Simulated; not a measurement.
The relaxed structure here is a generated cell of InP: the first start was made by a random draw of sites in a space group, and the end was not matched to a known phase here, so it may be hypothetical. Known forms of InP include space group No. 216.

The end point of a relaxation of InP. Space group P4/mbm (No. 127). Computed with PBEsol (plane waves to 420 eV, PAW, scalar-relativistic).

Space group P4/mbm (No. 127); a = b = 6.021 Å, c = 5.178 Å, α = β = γ = 90.00°

```json
[
 {"atom": "In", "site": "4h", "symmetry": "m.2m", "x": "0.2983", "y": "0.2017", "z": "0.5000"},
 {"atom": "P", "site": "4g", "symmetry": "m.2m", "x": "0.3783", "y": "0.1217", "z": "0.0000"}
]
```

```yaml
volume_per_atom: 23.46 Å³
band_gap: no gap (metallic)
Density of states at the Fermi level: about 0.56 states/eV/atom (0.05 eV Fermi–Dirac broadening, 8×8×9 k-mesh)
shortest_distances: P–P 2.07 Å; In–P 2.68 Å; In–In 3.07 Å
k-mesh: 8×8×9
```

Band energies at high-symmetry points (eV from the Fermi level; labels of this space group; no spin-orbit coupling), from −5 eV up to 3.3 eV:

```csv
point,energies
Γ,-4.89 -3.50 -3.13 -3.13 -3.10 -2.96 -2.45 -2.29 -1.69 -1.69 -1.63 -1.63 0.77 2.07 2.07 2.19 2.62
X,-4.14 -4.14 -3.89 -3.89 -1.57 -1.57 -1.47 -1.47 -0.81 -0.81 -0.10 -0.10 0.61 0.61
M,-3.94 -3.94 -3.75 -3.75 -2.20 -2.20 -2.06 -2.06 -1.94 -1.94 0.31 0.31
Z,-4.67 -4.67 -3.38 -3.24 -2.36 -2.36 -1.88 -1.52 -0.26 -0.15 0.05 0.05 2.51 2.64 2.76
R,-4.32 -4.32 -4.00 -4.00 -2.09 -2.09 -0.96 -0.96 0.58 0.58 1.11 1.11 1.87 1.87 3.19 3.19
A,-3.10 -3.10 -2.19 -2.19 0.32 0.32 0.79 0.79 0.87 0.87 3.25 3.25
```

No spin polarisation in the result.

The run could not lose the symmetry of its start, so the end can be a saddle point.
